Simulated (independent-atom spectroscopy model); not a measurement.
**AsO₂: electron backscattering and penetration**

Material: AsO₂, density 4.294 g/cm³ (from a DFT-relaxed cell). Monte Carlo simulation with 6000 electron tracks, free-atom Dirac elastic cross sections and the Joy-Luo stopping power; no straggling, secondaries or channelling.

Beam tilt 0° from the normal.

```tsv
beam (keV)	backscatter coefficient	mean exit energy / beam energy	depth holding 99 % of tracks (nm)	median deposition depth (nm)	radius holding 90 % of exits (nm)
2	0.25	0.67	56	18	27
20	0.26	0.67	2100	690	1200
30	0.26	0.67	4200	1400	2500
```

Run: 1.4 s of CPU time on 1 thread of Intel(R) Xeon(R) Processor @ 2.60GHz (shared host), peak memory 0.87 GiB.
